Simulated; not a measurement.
Input and command of a calculation (plane waves; scalar-relativistic PAW potentials unless the input names others):

```yaml
crystal:
  lattice:
    - [7.0243047687, 0.0, 0.0]
    - [0.0, -4.698845744, 3.510773331]
    - [0.0, -4.698845744, -3.510773331]
  atoms:
    - { symbol: Sn, position: [0.25, 0.5, 0.0] }
    - { symbol: Sn, position: [0.75, 0.0, 0.5] }
    - { symbol: Sn, position: [0.0, 0.5, 0.5] }
    - { symbol: Sn, position: [0.5, 1.0, 0.0] }
    - { symbol: Si, position: [0.75, 0.6284058214, 0.1284058214] }
    - { symbol: Si, position: [0.25, 0.1284058214, 0.6284058214] }
    - { symbol: Si, position: [0.75, 0.3715941786, 0.8715941786] }
    - { symbol: Si, position: [0.25, 0.8715941786, 0.3715941786] }
    - { symbol: Si, position: [1.0, 0.8715941786, 0.8715941786] }
    - { symbol: Si, position: [0.5, 0.3715941786, 0.3715941786] }
    - { symbol: Si, position: [0.0, 0.1284058214, 0.1284058214] }
    - { symbol: Si, position: [0.5, 0.6284058214, 0.6284058214] }
basis:
  ecutwfc: 420
kpoints:
  mp_grid: { grid: [6, 6, 6] }
hamiltonian:
  xc: pbesol
scf:
  occupations: { method: gaussian, width: 0.3 }
output:
  forces: true
  eigenvalues: true
  stress: true
total_charge: 1
```

```bash
dft run input.yaml --threads 2 --pin off --max-ram 5120MiB --backend cpu --events-out ev --progress --plain --runs-dir out
```

Abridged log:
```
Pseudopotentials: kind: paw
Pseudopotential: Sn, paw, valence charge 14, recommended cutoff 420 eV (normal)
Pseudopotential: Si, paw, valence charge 4, recommended cutoff 420 eV (normal)
Functional definition: PBEsol
Crystal: 12 atoms, lattice volume = 231.754 Å³
Basis set: ecut = 420 eV, 4563 PW (Γ), exchange–correlation on 96×80×80 points (8 copies of the dense FFT grid, shifted against one another)
Bands: 56, of which v1, the nominal top of the filled ones, is band 44 counted from 1 (43 counted from 0)
Symmetry: 16 space group operations
Space group: Fddd (ITA 70), of the structure as read, at distance tolerance 6.1e-5 Å
k-points: 52 of 216
Initial density: superposition of atomic densities (neutral atoms scaled as one to the charged cell's electrons: chi_scale 0, normalization atom), corrected by the library's trained network
Initial wavefunctions: pseudopotential atomic-orbital guess
Functional: x = pbesol(κ = 0.804, μ = 0.12345679), c = pbesol(β = 0.046)
SCF iter   1: F=—  HF=-28779.273095 eV  |F-HF|=—  |Δ(HF+E_count)|=         —  Δρ=2.10e-2  dr2=2.28e0  ethr=1.77e-3  ⟨swp⟩=8.0  Hψ=12437  notcnv=0
SCF iter   2: F=—  HF=-28778.685029 eV  |F-HF|=—  |Δ(HF+E_count)|=   5.88e-1  Δρ=9.15e-3  dr2=5.56e-1  ethr=1.77e-3  ⟨swp⟩=2.9  Hψ=5774  notcnv=0  defer=83
SCF iter   3: F=—  HF=-28778.486292 eV  |F-HF|=—  |Δ(HF+E_count)|=   1.99e-1  Δρ=2.27e-3  dr2=3.11e-2  ethr=6.39e-4  ⟨swp⟩=2.4  Hψ=4092  notcnv=0  defer=82
SCF iter   4: F=—  HF=-28778.474978 eV  |F-HF|=—  |Δ(HF+E_count)|=   1.13e-2  Δρ=4.62e-4  dr2=4.77e-4  ethr=3.57e-5  ⟨swp⟩=3.0  Hψ=5568  notcnv=0  defer=82
SCF iter   5: F=—  HF=-28778.474870 eV  |F-HF|=—  |Δ(HF+E_count)|=   1.08e-4  Δρ=7.55e-5  dr2=2.05e-5  ethr=5.49e-7  ⟨swp⟩=2.3  Hψ=3856  notcnv=0  defer=82
SCF iter   6: F=—  HF=-28778.474872 eV  |F-HF|=—  |Δ(HF+E_count)|=   1.55e-6  Δρ=1.23e-5  dr2=4.07e-7  ethr=2.35e-8  ⟨swp⟩=2.0  Hψ=5184  notcnv=0  defer=163
SCF iter   7: F=-28778.474872 eV  HF=-28778.474872 eV  |F-HF|=8.77e-10  |Δ(HF+E_count)|=   9.31e-8  Δρ=1.45e-6  dr2=3.02e-9  ethr=1.15e-10  ⟨swp⟩=15.0  Hψ=14776  notcnv=0
SCF 1 converged in 7 iterations: F = -28778.474872 eV  dr2 = 3.02e-9
SCF converged after 7 iterations
Free energy (F): -28778.474872 eV
Harris-Foulkes:  -28778.474872 eV  (|F-HF|=8.77e-10)
Internal energy: -28778.304859 eV  (E = F + TS)
E sigma→0 (E₀):  -28778.389866 eV
Entropy (-TS):   -0.170012 eV (-14.168 meV/atom)
Fermi energy:    9.774084 eV
--- Forces (eV/Å), atoms counted from 1 ---
  atom   1  Sn     0.00000000     0.00000000     0.00000000
  atom   2  Sn     0.00000000     0.00000000     0.00000000
  atom   3  Sn     0.00000000     0.00000000     0.00000000
  atom   4  Sn     0.00000000     0.00000000     0.00000000
  atom   5  Si     0.00000000    -0.00139422     0.00000000
  atom   6  Si     0.00000000    -0.00139422     0.00000000
  atom   7  Si     0.00000000     0.00139422     0.00000000
  atom   8  Si     0.00000000     0.00139422     0.00000000
  atom   9  Si     0.00000000     0.00139422     0.00000000
  atom  10  Si     0.00000000     0.00139422     0.00000000
  atom  11  Si     0.00000000    -0.00139422     0.00000000
  atom  12  Si     0.00000000    -0.00139422     0.00000000
--- Stress (GPa, compression-positive) ---
        1.242076       0.000000       0.000000
        0.000000       2.049880       0.000000
        0.000000       0.000000       1.280464
  P = ⅓ Tr σ = 1.5241 GPa (15.241 kbar)
```

Apart from outputs, empty bands and the relaxation, which only the reference makes, the input differs from a reference run on usual settings in scf.occupations.width: 0.1 → 0.3; total_charge: not typed → 1. The reference, at the same geometry, ended its own course with pressure -0.05 GPa, largest force 0.008 eV/Å, no gap on the mesh. This run converged in 7 SCF iterations with a total energy on another zero, pressure 1.52 GPa (with the neutralising background of the charged cell), largest force 0.001 eV/Å, no gap on the mesh. Its smearing width is looser than usual. The Hamiltonian differs as well, so the change in the result can't be put down to that alone.

It took 28 s on 2 threads of Arm Neoverse V1, on a shared host, peak memory 0.8 GiB.